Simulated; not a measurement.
**Sb-123 nuclear quadrupole resonance in Zn3Sb4O6F6**

Cell: a diffraction structure from the COD, ions relaxed with PBE at fixed cell.

```cif
data_Zn3Sb4O6F6
_symmetry_space_group_name_H-M 'I-43m'
_symmetry_Int_Tables_number 217
_cell_length_a 8.1291
_cell_length_b 8.1291
_cell_length_c 8.1291
_cell_angle_alpha 90.000
_cell_angle_beta 90.000
_cell_angle_gamma 90.000
loop_
_atom_site_label
_atom_site_type_symbol
_atom_site_symmetry_multiplicity
_atom_site_Wyckoff_symbol
_atom_site_fract_x
_atom_site_fract_y
_atom_site_fract_z
Zn Zn 6 b 0.5000 0.0000 0.0000
Sb Sb 8 c 0.8368 0.1632 0.1632
O O 12 e 0.7488 0.0000 0.0000
F F 12 d 0.5000 0.0000 0.2500
```

One atom of each set is listed; the run and its k-mesh use a cell of 19 atoms with edges of 7.04, 7.04, 7.04 Å.

All values are calculated (DFT, r2SCAN, plane waves and PAW, scalar-relativistic, 500 eV cutoff, Γ-centred 4×4×4 k-points, Fermi–Dirac smearing 0.02 eV), not measured.

Sb-123: I = 7/2, Q = -692.0 mb (year-2017 value). Static lattice, zero field.

Question: The simulated lines lie at 45.7, 91.4, 137.1 MHz. What are |C_Q|, η and |V_zz| at Sb?

Answer: For I = 7/2 and η = 0 the lines are |C_Q|/14 times 1, 2 and 3; η shifts the lowest up most. Here |C_Q| = 640 MHz, η = 0.00 and |V_zz| = 38.2 × 10²¹ V/m². The calculation gives V_zz negative; the lines don't show the sign. The site has 3 O at 2.01 Å.

An axis of threefold or higher order runs through Sb, so V_zz lies along it and η is zero.

The largest force is 0.6 eV/Å, so the atoms aren't at the calculated equilibrium and relaxing them would move these values. Without spin–orbit coupling (the program notes it for Sb) the gradients can shift by some per cent, and by up to a factor of two, as the program warns. With these PAW files V_zz is typically within 2 to 3 % of all-electron values, but misses above 10 % occur on Sb.

The run took 31 s of wall time (31 s of CPU time) and 1.2 GiB at its peak, on 1 thread of AMD EPYC 9R14 (Zen 4) (x86_64; 4 cores open to the job, memory cap 3.0 GiB, no GPU), a shared host with a load of 0.2 a core.
